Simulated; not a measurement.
Input:

Input:
```yaml
crystal:
  lattice:
    - [4.4709152365, 0.0, 0.0]
    - [0.0, 4.4709152365, 0.0]
    - [0.0, 0.0, 3.1544454606]
  atoms:
    - { symbol: Ir, position: [0.0, 0.0, 0.0] }
    - { symbol: Ir, position: [0.5, 0.5, 0.5] }
    - { symbol: O, position: [0.3089198275, 0.3089198275, 0.0] }
    - { symbol: O, position: [0.8089198275, 0.1910801725, 0.5] }
    - { symbol: O, position: [0.1910801725, 0.8089198275, 0.5] }
    - { symbol: O, position: [0.6910801725, 0.6910801725, 0.0] }
kpoints:
  mp_grid: { grid: [13, 13, 19] }
hamiltonian:
  xc: pbesol
  pseudopotentials: { kind: paw }
scf:
  occupations: { method: fermi_dirac, width: 0.1 }
elastic: { mode: relaxed_ion, stencil: two_point, amplitude: 0.005, f_tol: 0.0005 }
```

Output (shortened):

```
Pseudopotential: Ir, paw, valence charge 17
Pseudopotential: O, paw, valence charge 6
Functional definition: PBEsol
Crystal: 6 atoms, lattice volume = 63.054 Å³
Basis set: ecut = 420 eV, 1243 PW (Γ), exchange–correlation on 64×64×48 points (8 copies of the dense FFT grid, shifted against one another)
Bands: 35, of which v1, the nominal top of the filled ones, is band 29 counted from 1 (28 counted from 0)
Symmetry: 16 space group operations
Space group: P42/mnm (ITA 136), of the structure as read, at distance tolerance 4.0e-5 Å
k-points: 280 of 3211
SCF 1 converged in 10 iterations: F = -25836.559713 eV  dr2 = 7.26e-14
relax step   1: F+E_penalty+E_count = -25836.55971306 eV  Δ(F+E_penalty+E_count) = +0.000e0 eV  max|allowed force component| = 1.536e-2 eV/Å  Δτ_max = 0.0000 Å  (10 SCF iters, accepted)
Crystal: 6 atoms, lattice volume = 63.054 Å³
SCF 2 converged in 9 iterations: F = -25836.559739 eV  dr2 = 1.59e-14
relax step   2: F+E_penalty+E_count = -25836.55973921 eV  Δ(F+E_penalty+E_count) = -2.616e-5 eV  max|allowed force component| = 4.623e-3 eV/Å  Δτ_max = 0.0005 Å  (9 SCF iters, accepted)
Crystal: 6 atoms, lattice volume = 63.054 Å³
SCF 3 converged in 7 iterations: F = -25836.559742 eV  dr2 = 2.22e-14
relax step   3: F+E_penalty+E_count = -25836.55974182 eV  Δ(F+E_penalty+E_count) = -2.606e-6 eV  max|allowed force component| = 1.768e-6 eV/Å  Δτ_max = 0.0002 Å  (7 SCF iters, accepted)
Crystal: 6 atoms, lattice volume = 63.054 Å³
SCF 4 converged in 10 iterations: F = -25836.559742 eV  dr2 = 1.78e-15
Crystal: 6 atoms, lattice volume = 62.739 Å³
Symmetry: 8 space group operations
k-points: 490 of 3211
SCF 5 converged in 10 iterations: F = -25836.557574 eV  dr2 = 7.35e-14
relax step   1: F+E_penalty+E_count = -25836.55757395 eV  Δ(F+E_penalty+E_count) = +0.000e0 eV  max|allowed force component| = 2.691e-2 eV/Å  Δτ_max = 0.0000 Å  (10 SCF iters, accepted)
Crystal: 6 atoms, lattice volume = 62.739 Å³
SCF 6 converged in 8 iterations: F = -25836.557658 eV  dr2 = 3.07e-14
relax step   2: F+E_penalty+E_count = -25836.55765776 eV  Δ(F+E_penalty+E_count) = -8.381e-5 eV  max|allowed force component| = 2.960e-3 eV/Å  Δτ_max = 0.0015 Å  (8 SCF iters, accepted)
Crystal: 6 atoms, lattice volume = 62.739 Å³
SCF 7 converged in 7 iterations: F = -25836.557669 eV  dr2 = 3.13e-14
relax step   3: F+E_penalty+E_count = -25836.55766871 eV  Δ(F+E_penalty+E_count) = -1.095e-5 eV  max|allowed force component| = 1.965e-3 eV/Å  Δτ_max = 0.0012 Å  (7 SCF iters, accepted)
Crystal: 6 atoms, lattice volume = 62.739 Å³
SCF 8 converged in 7 iterations: F = -25836.557671 eV  dr2 = 1.93e-14
relax step   4: F+E_penalty+E_count = -25836.55767075 eV  Δ(F+E_penalty+E_count) = -2.039e-6 eV  max|allowed force component| = 6.122e-5 eV/Å  Δτ_max = 0.0007 Å  (7 SCF iters, accepted)
Crystal: 6 atoms, lattice volume = 62.739 Å³
SCF 9 converged in 10 iterations: F = -25836.557671 eV  dr2 = 1.78e-18
Crystal: 6 atoms, lattice volume = 63.370 Å³
SCF 10 converged in 11 iterations: F = -25836.558466 eV  dr2 = 5.20e-15
relax step   1: F+E_penalty+E_count = -25836.55846646 eV  Δ(F+E_penalty+E_count) = +0.000e0 eV  max|allowed force component| = 2.504e-2 eV/Å  Δτ_max = 0.0000 Å  (11 SCF iters, accepted)
Crystal: 6 atoms, lattice volume = 63.370 Å³
SCF 11 converged in 9 iterations: F = -25836.558553 eV  dr2 = 1.83e-15
relax step   2: F+E_penalty+E_count = -25836.55855279 eV  Δ(F+E_penalty+E_count) = -8.633e-5 eV  max|allowed force component| = 1.489e-3 eV/Å  Δτ_max = 0.0031 Å  (9 SCF iters, accepted)
Crystal: 6 atoms, lattice volume = 63.370 Å³
SCF 12 converged in 7 iterations: F = -25836.558553 eV  dr2 = 1.57e-14
relax step   3: F+E_penalty+E_count = -25836.55855306 eV  Δ(F+E_penalty+E_count) = -2.687e-7 eV  max|allowed force component| = 4.401e-5 eV/Å  Δτ_max = 0.0001 Å  (7 SCF iters, accepted)
Crystal: 6 atoms, lattice volume = 63.370 Å³
SCF 13 converged in 10 iterations: F = -25836.558553 eV  dr2 = 5.15e-18
Crystal: 6 atoms, lattice volume = 62.739 Å³
SCF 14 converged in 10 iterations: F = -25836.555891 eV  dr2 = 4.29e-14
relax step   1: F+E_penalty+E_count = -25836.55589109 eV  Δ(F+E_penalty+E_count) = +0.000e0 eV  max|allowed force component| = 6.292e-2 eV/Å  Δτ_max = 0.0000 Å  (10 SCF iters, accepted)
Crystal: 6 atoms, lattice volume = 62.739 Å³
SCF 15 converged in 8 iterations: F = -25836.556367 eV  dr2 = 4.08e-14
relax step   2: F+E_penalty+E_count = -25836.55636710 eV  Δ(F+E_penalty+E_count) = -4.760e-4 eV  max|allowed force component| = 8.980e-4 eV/Å  Δτ_max = 0.0027 Å  (8 SCF iters, accepted)
Crystal: 6 atoms, lattice volume = 62.739 Å³
SCF 16 converged in 7 iterations: F = -25836.556367 eV  dr2 = 6.49e-16
relax step   3: F+E_penalty+E_count = -25836.55636720 eV  Δ(F+E_penalty+E_count) = -9.676e-8 eV  max|allowed force component| = 1.432e-6 eV/Å  Δτ_max = 0.0000 Å  (7 SCF iters, accepted)
Crystal: 6 atoms, lattice volume = 62.739 Å³
SCF 17 converged in 10 iterations: F = -25836.556367 eV  dr2 = 7.75e-17
Crystal: 6 atoms, lattice volume = 63.370 Å³
SCF 18 converged in 10 iterations: F = -25836.556109 eV  dr2 = 2.61e-14
relax step   1: F+E_penalty+E_count = -25836.55610904 eV  Δ(F+E_penalty+E_count) = +0.000e0 eV  max|allowed force component| = 5.873e-2 eV/Å  Δτ_max = 0.0000 Å  (10 SCF iters, accepted)
Crystal: 6 atoms, lattice volume = 63.370 Å³
SCF 19 converged in 8 iterations: F = -25836.556535 eV  dr2 = 4.07e-14
relax step   2: F+E_penalty+E_count = -25836.55653468 eV  Δ(F+E_penalty+E_count) = -4.256e-4 eV  max|allowed force component| = 1.699e-3 eV/Å  Δτ_max = 0.0025 Å  (8 SCF iters, accepted)
Crystal: 6 atoms, lattice volume = 63.370 Å³
SCF 20 converged in 7 iterations: F = -25836.556535 eV  dr2 = 5.79e-15
relax step   3: F+E_penalty+E_count = -25836.55653504 eV  Δ(F+E_penalty+E_count) = -3.574e-7 eV  max|allowed force component| = 2.538e-6 eV/Å  Δτ_max = 0.0001 Å  (7 SCF iters, accepted)
Crystal: 6 atoms, lattice volume = 63.370 Å³
SCF 21 converged in 10 iterations: F = -25836.556535 eV  dr2 = 4.39e-17
Crystal: 6 atoms, lattice volume = 63.054 Å³
Symmetry: 4 space group operations
k-points: 868 of 3211
SCF 22 converged in 10 iterations: F = -25836.558882 eV  dr2 = 1.92e-14
relax step   1: F+E_penalty+E_count = -25836.55888155 eV  Δ(F+E_penalty+E_count) = +0.000e0 eV  max|allowed force component| = 5.422e-2 eV/Å  Δτ_max = 0.0000 Å  (10 SCF iters, accepted)
Crystal: 6 atoms, lattice volume = 63.054 Å³
SCF 23 converged in 7 iterations: F = -25836.559183 eV  dr2 = 4.03e-14
relax step   2: F+E_penalty+E_count = -25836.55918280 eV  Δ(F+E_penalty+E_count) = -3.013e-4 eV  max|allowed force component| = 9.161e-3 eV/Å  Δτ_max = 0.0024 Å  (7 SCF iters, accepted)
Crystal: 6 atoms, lattice volume = 63.054 Å³
SCF 24 converged in 7 iterations: F = -25836.559192 eV  dr2 = 2.92e-14
relax step   3: F+E_penalty+E_count = -25836.55919167 eV  Δ(F+E_penalty+E_count) = -8.871e-6 eV  max|allowed force component| = 4.126e-5 eV/Å  Δτ_max = 0.0005 Å  (7 SCF iters, accepted)
Crystal: 6 atoms, lattice volume = 63.054 Å³
SCF 25 converged in 10 iterations: F = -25836.559192 eV  dr2 = 1.11e-16
Crystal: 6 atoms, lattice volume = 63.054 Å³
SCF 26 converged in 10 iterations: F = -25836.558882 eV  dr2 = 1.92e-14
relax step   1: F+E_penalty+E_count = -25836.55888155 eV  Δ(F+E_penalty+E_count) = +0.000e0 eV  max|allowed force component| = 5.422e-2 eV/Å  Δτ_max = 0.0000 Å  (10 SCF iters, accepted)
Crystal: 6 atoms, lattice volume = 63.054 Å³
SCF 27 converged in 7 iterations: F = -25836.559192 eV  dr2 = 9.72e-14
relax step   2: F+E_penalty+E_count = -25836.55919161 eV  Δ(F+E_penalty+E_count) = -3.101e-4 eV  max|allowed force component| = 6.721e-4 eV/Å  Δτ_max = 0.0029 Å  (7 SCF iters, accepted)
Crystal: 6 atoms, lattice volume = 63.054 Å³
SCF 28 converged in 7 iterations: F = -25836.559192 eV  dr2 = 8.15e-16
relax step   3: F+E_penalty+E_count = -25836.55919167 eV  Δ(F+E_penalty+E_count) = -5.325e-8 eV  max|allowed force component| = 5.245e-5 eV/Å  Δτ_max = 0.0000 Å  (7 SCF iters, accepted)
Crystal: 6 atoms, lattice volume = 63.054 Å³
SCF 29 converged in 10 iterations: F = -25836.559192 eV  dr2 = 8.08e-17
Crystal: 6 atoms, lattice volume = 63.054 Å³
SCF 30 converged in 11 iterations: F = -25836.558580 eV  dr2 = 4.41e-14
relax step   1: F+E_penalty+E_count = -25836.55858035 eV  Δ(F+E_penalty+E_count) = +0.000e0 eV  max|allowed force component| = 1.313e-2 eV/Å  Δτ_max = 0.0000 Å  (11 SCF iters, accepted)
Crystal: 6 atoms, lattice volume = 63.054 Å³
SCF 31 converged in 9 iterations: F = -25836.558600 eV  dr2 = 1.41e-14
relax step   2: F+E_penalty+E_count = -25836.55860014 eV  Δ(F+E_penalty+E_count) = -1.979e-5 eV  max|allowed force component| = 7.914e-4 eV/Å  Δτ_max = 0.0006 Å  (9 SCF iters, accepted)
Crystal: 6 atoms, lattice volume = 63.054 Å³
SCF 32 converged in 7 iterations: F = -25836.558600 eV  dr2 = 5.85e-15
relax step   3: F+E_penalty+E_count = -25836.55860019 eV  Δ(F+E_penalty+E_count) = -4.740e-8 eV  max|allowed force component| = 3.929e-7 eV/Å  Δτ_max = 0.0000 Å  (7 SCF iters, accepted)
Crystal: 6 atoms, lattice volume = 63.054 Å³
SCF 33 converged in 10 iterations: F = -25836.558600 eV  dr2 = 9.79e-18
Crystal: 6 atoms, lattice volume = 63.054 Å³
SCF 34 converged in 11 iterations: F = -25836.558580 eV  dr2 = 4.31e-14
relax step   1: F+E_penalty+E_count = -25836.55858035 eV  Δ(F+E_penalty+E_count) = +0.000e0 eV  max|allowed force component| = 1.313e-2 eV/Å  Δτ_max = 0.0000 Å  (11 SCF iters, accepted)
Crystal: 6 atoms, lattice volume = 63.054 Å³
SCF 35 converged in 9 iterations: F = -25836.558600 eV  dr2 = 1.66e-14
relax step   2: F+E_penalty+E_count = -25836.55860016 eV  Δ(F+E_penalty+E_count) = -1.981e-5 eV  max|allowed force component| = 4.880e-4 eV/Å  Δτ_max = 0.0006 Å  (9 SCF iters, accepted)
Crystal: 6 atoms, lattice volume = 63.054 Å³
SCF 36 converged in 10 iterations: F = -25836.558600 eV  dr2 = 4.81e-16
SCF converged after 10 iterations
Stability not checked: this state was not tested for a lower state beside it, because too few of the mixer's solves of this state at the end of the SCF gave a …
Free energy (F): -25836.559742 eV
Harris-Foulkes:  -25836.559742 eV  (|F-HF|=3.64e-12)
Internal energy: -25836.467426 eV  (E = F + TS)
E sigma→0 (E₀):  -25836.513584 eV
Entropy (-TS):   -0.092316 eV (-15.386 meV/atom)
Fermi energy:    14.703449 eV
--- Per-component energies (eV) ---
  E_band       = -450.543298
  E_kinetic    = 1940.256723
  E_local      = -4412.927161  (includes V_loc(G=0)·N_el)
  E_nonlocal   = 346.720599
  E_hartree    = 1625.833883
  E_xc         = -818.546902
  E_vxc        = -965.762370  (∫ρ·V_xc dr)
  E_paw        = -18786.307654  (= ΣΔE_a)
  E_vpaw       = -610.508921  (= ΣTr[D̂ρ^β])
  E_aug_tail   = 0.010064  (compensation charges beyond the density's cutoff)
  E_ewald      = -5732.178698
  E_core_change = 0.671721  (= ΣΔE_core)
  E_smearing   = -0.092316  (= −TS)
  E_closure    = 0.000000  (closes the sum)
  Σ components = -25836.559742   (vs F -25836.559742, Δ=0.00e0)
--- Forces (eV/Å), atoms counted from 1 ---
  atom   1  Ir     0.00000000     0.00000000     0.00000000
  atom   2  Ir     0.00000000     0.00000000     0.00000000
  atom   3  O      0.00000178     0.00000178     0.00000000
  atom   4  O      0.00000178    -0.00000178     0.00000000
  atom   5  O     -0.00000178     0.00000178     0.00000000
  atom   6  O     -0.00000178    -0.00000178     0.00000000
  max |Σ_I F_I| component: 2.08e-17 eV/Å
--- Stress (GPa, compression-positive) ---
        0.214619       0.000000       0.000000
        0.000000       0.214619       0.000000
        0.000000       0.000000       0.032615
  P = ⅓ Tr σ = 0.1540 GPa (1.540 kbar)
--- Band table (eV; the first three rows and the last of 280) ---
  k-point 0: bands = ["-78.7333", "-78.7316", "-35.7115", "-35.7115", "-35.6111", "-35.5934", "-35.4369", "-35.4369", "-6.6751", "-5.4207", "-4.2369", "-4.2369", "4.6012", "4.8424", "6.4829", "6.4829", "6.5667", "9.3565", "9.6585", "9.6585", "10.9639", …
  k-point 1: bands = ["-78.7332", "-78.7315", "-35.7113", "-35.7113", "-35.6142", "-35.5966", "-35.4365", "-35.4365", "-6.6467", "-5.4042", "-4.2542", "-4.2542", "4.6404", "4.8713", "6.5045", "6.5045", "6.5960", "9.2372", "9.6848", "9.6848", "10.7472", …
  k-point 2: bands = ["-78.7330", "-78.7313", "-35.7105", "-35.7105", "-35.6229", "-35.6062", "-35.4353", "-35.4353", "-6.5633", "-5.3572", "-4.3036", "-4.3036", "4.7565", "4.9559", "6.5668", "6.5668", "6.6834", "8.9207", "9.7588", "9.7588", "10.2915", …
  k-point 279: bands = ["-78.7296", "-78.7296", "-35.7186", "-35.7174", "-35.7028", "-35.7015", "-35.4223", "-35.4223", "-5.0736", "-5.0357", "-4.9392", "-4.9008", "6.1640", "6.2081", "6.5392", "6.5914", "7.0866", "7.2126", "8.8939", "8.8983", "10.2160", …
--- Elastic constants: 4 strain directions × 2 members + reference (group order 16) ---
  dense FFT box of the reference and of every strained cell: 32×32×24
  strains applied: 11, 33, 23, 12; error gains …
  reference relaxed by the batch: 3 steps …
  largest displacement 6.6e-4 Å; the constants are those of the deck's cell at these positions:
  atoms:
    - { symbol: Ir, position: [0.0, 0.0, 0.0] }
    - { symbol: Ir, position: [0.5, 0.5, 0.5] }
    - { symbol: O, position: [0.3088151085228914, 0.3088151085228914, 0.0] }
    - { symbol: O, position: [0.8088151085228914, 0.19118489147710865, 0.5] }
    - { symbol: O, position: [0.19118489147710865, 0.8088151085228914, 0.5] }
    - { symbol: O, position: [0.6911848914771087, 0.6911848914771087, 0.0] }
  C = ∂σ_k/∂η_j (tension-positive GPa; Voigt order 11 22 33 23 13 12):
       333.304    280.024    216.237      0.000      0.000      0.000
       280.024    333.304    216.237      0.000      0.000      0.000
       215.969    215.969    666.427      0.000      0.000      0.000
         0.000      0.000      0.000    111.343      0.000      0.000
         0.000      0.000      0.000      0.000    111.343      0.000
         0.000      0.000      0.000      0.000      0.000    232.963
  reference stress σ⁰ (GPa):     -0.215     -0.215     -0.033      0.000      0.000      0.000
  moduli (Voigt/Reuss/Hill, GPa): K = 306.39/291.50/298.94   G = 132.52/76.19/104.36   E = 280.44   ν = 0.344
  mechanically stable: yes (min eigenvalue of sym C = 53.28 GPa)
  strain η (Voigt 11):  stress-route row diagonal C_11 = 333.30 GPa, energy-path curvature d²(F+E_count+ΔE)/dδ²/Ω₀ = 333.32 GPa
         δ    σ_11 (GPa)             F (eV)   n_scf  n_hpsi   n_pw
    -5.000e-3      -1.8907      -25836.5576708      10  295646   1243   relax 4 steps, max|allowed force component| 6.12e-5 eV/Å
     5.000e-3       1.4423      -25836.5585531      10  297617   1261   relax 3 steps, max|allowed force component| 4.40e-5 eV/Å
  strain η (Voigt 33):  stress-route row diagonal C_33 = 666.43 GPa, energy-path curvature d²(F+E_count+ΔE)/dδ²/Ω₀ = 666.46 GPa
         δ    σ_33 (GPa)             F (eV)   n_scf  n_hpsi   n_pw
    -5.000e-3      -3.3931      -25836.5563672      10  174423   1250   relax 3 steps, max|allowed force component| 1.43e-6 eV/Å
     5.000e-3       3.2712      -25836.5565350      10  173404   1258   relax 3 steps, max|allowed force component| 2.54e-6 eV/Å
  strain η (Voigt 23):  stress-route row diagonal C_44 = 111.34 GPa, energy-path curvature d²(F+E_count+ΔE)/dδ²/Ω₀ = 111.42 GPa
         δ    σ_23 (GPa)             F (eV)   n_scf  n_hpsi   n_pw
    -5.000e-3      -0.5567      -25836.5591917      10  554119   1251   relax 3 steps, max|allowed force component| 4.13e-5 eV/Å
     5.000e-3       0.5567      -25836.5591917      10  540579   1251   relax 3 steps, max|allowed force component| 5.24e-5 eV/Å
  strain η (Voigt 12):  stress-route row diagonal C_66 = 232.96 GPa, energy-path curvature d²(F+E_count+ΔE)/dδ²/Ω₀ = 233.05 GPa
         δ    σ_12 (GPa)             F (eV)   n_scf  n_hpsi   n_pw
    -5.000e-3      -1.1648      -25836.5586002      10  304111   1251   relax 3 steps, max|allowed force component| 3.93e-7 eV/Å
     5.000e-3       1.1648      -25836.5586002      10  313791   1251   relax 2 steps, max|allowed force component| 4.88e-4 eV/Å
```

Cost: around 28 core-minutes (rough) on shared cores.

Space group P4_2/mnm (rutile). Symmetry was held in the PBEsol relaxation. The run is not spin-polarised. The volume moved by -16 % from the start of the relaxation. As this level gives no gap, shear constants depend on the k-mesh and smearing (Fermi–Dirac, 0.1 eV here). Scalar-relativistic: spin–orbit coupling is off unless named, which matters more the heavier the elements.

Potentials: the later of the program's two PAW sets.

The program is a plane-wave DFT code.
